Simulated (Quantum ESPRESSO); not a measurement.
Field gradients of H4NF from a PBE PAW density (pw.x of a modified build of Quantum ESPRESSO, JTH datasets) with the all-electron reconstruction of Petrilli and co-workers. The input of pw.x:

```
&CONTROL
  calculation = 'scf'
  prefix = 'x'
  pseudo_dir = './pseudo'
  outdir = './out'
  tprnfor = .true.
/
&SYSTEM
  ibrav = 0
  nat = 12
  ntyp = 3
  ecutwfc = 60
  ecutrho = 240
  occupations = 'fixed'
  nbnd = 20
/
&ELECTRONS
  conv_thr = 1e-11
/
ATOMIC_SPECIES
H 1.008 H.GGA_PBE-JTH.UPF
N 14.007 N.GGA_PBE-JTH.UPF
F 18.998 F.GGA_PBE-JTH.UPF
CELL_PARAMETERS angstrom
    4.407669917079     0.000000000000     0.000000000000
   -2.203834958539     3.817154119687     0.000000000000
    0.000000000000     0.000000000000     7.136320000000
ATOMIC_POSITIONS crystal
H      0.537875000000     0.075750000000     0.923070000000
H      0.462126000000     0.537875500000     0.423070000000
H      0.924251500000     0.462126500000     0.923070000000
H      0.462126000000     0.924252000000     0.423070000000
H      0.537875000000     0.462126500000     0.923070000000
H      0.075749500000     0.537875500000     0.423070000000
H      0.333333833333     0.666667666667     0.228630000000
H      0.666667166667     0.333334333333     0.728630000000
N      0.333333833333     0.666667666667     0.374710000000
N      0.666667166667     0.333334333333     0.874710000000
F      0.333333833333     0.666667666667     0.992034870185
F      0.666667166667     0.333334333333     0.492034870185
K_POINTS automatic
6 6 3 0 0 0
```
The cell was made here from a computed Materials Project entry: F11 and its equivalents moved by 0.04 Å along (0.00, 0.00, -1.00), space group kept. The parent is H4NF in P6₃mc; whether this form has been observed was not checked. Stability against distortions was not tested.

Vzz is the sum of three terms, each taken along its main axis: the smooth valence density, the ions (nucleus and frozen core) with the augmentation charges of all other spheres, and the all-electron minus smooth density in the atom's own sphere. The split hangs on the datasets.  Cores are frozen. Against all-electron runs on small test molecules, this scheme's |Vzz| missed by −3 to +1 % on H, under 1 % on N, −6 to +4 % (−29 % in KF) on F.

```
site                         smooth valence density  ions and other spheres  own sphere  Vzz (a.u.)
---------------------------  ----------------------  ----------------------  ----------  ----------
H1 (atoms 1, 2, 3, 4, 5, 6)                  -1.495                   1.746           ?           ?
H2 (atoms 7, 8)                              -1.454                   1.709           ?           ?
N (atoms 9, 10)                               0.018                  -0.006           ?           ?
F (atoms 11, 12)                              0.009                  -0.016           ?           ?
```

Task: Complete the blanks.

Result: 
- H1 (atoms 1, 2, 3, 4, 5, 6), own sphere: -0.004
- H1 (atoms 1, 2, 3, 4, 5, 6), Vzz (a.u.): 0.247
- H2 (atoms 7, 8), own sphere: -0.004
- H2 (atoms 7, 8), Vzz (a.u.): 0.251
- N (atoms 9, 10), own sphere: 0.017
- N (atoms 9, 10), Vzz (a.u.): 0.029
- F (atoms 11, 12), own sphere: -0.028
- F (atoms 11, 12), Vzz (a.u.): -0.035
